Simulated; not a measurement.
LiMgBN2 (space group I-4m2)

```
LiMgBN2
1.0
   -1.88481     1.88481     4.42999
    1.88481    -1.88481     4.42999
    1.88481     1.88481    -4.42999
Li Mg B N
1 1 1 2
Direct
  0.25000   0.75000   0.50000
  0.75000   0.25000   0.50000
  0.50000   0.50000   0.00000
  0.65085   0.65085   0.00000
  0.34915   0.34915   0.00000
```

In each cell atom 4 (N, nearest neighbour B at 1.337 Å; its periodic images, 3.8 Å or more away, move with it) moves by s·(0.000, 0.000, 1.000) (along Cartesian z), the rest being held.

Calculation: r2SCAN (plane waves to 500 eV, PAW, scalar-relativistic). k mesh 10×10×10 (Γ-centred), Fermi-Dirac smearing 0.05 eV. E stands for the smeared free energy. LiMgBN2 was relaxed with its symmetry unable to fall. This structure of LiMgBN2 comes from the Materials Project and wasn't matched to a measured cell, so whether it has been observed is unchecked. The zero of ΔE is the undisplaced structure.

| s (Å) | ΔE (meV/cell) |
|---|---|
| -0.130 | 568 |
| -0.104 | 345 |
| -0.078 | 185 |
| -0.052 | 78 |
| -0.026 | 19 |
| 0.000 | 0 |
| 0.026 | 17 |
| 0.052 | 64 |
| 0.078 | 138 |
| 0.104 | withheld |
| 0.130 | 351 |

**Question.** Fit a polynomial form (powers 2, 3, 4) to the given rows and predict ΔE at s = 0.104.

**Answer.** Least squares on the 10 given rows: ΔE = (26130)·s² + (-49350)·s³ + (62640)·s⁴, in meV/cell with s in Å; root-mean-square residual 0.2 meV/cell. At 0.104 the fit gives 234 meV/cell; the calculation gives 235 meV/cell, so the interpolation is off by -1 (-0.4 %). The quadratic term alone would give 283 meV/cell.

(A displaced cell: forces are minus the slopes of the energy, force constants its curvatures, and phonons follow from these.)
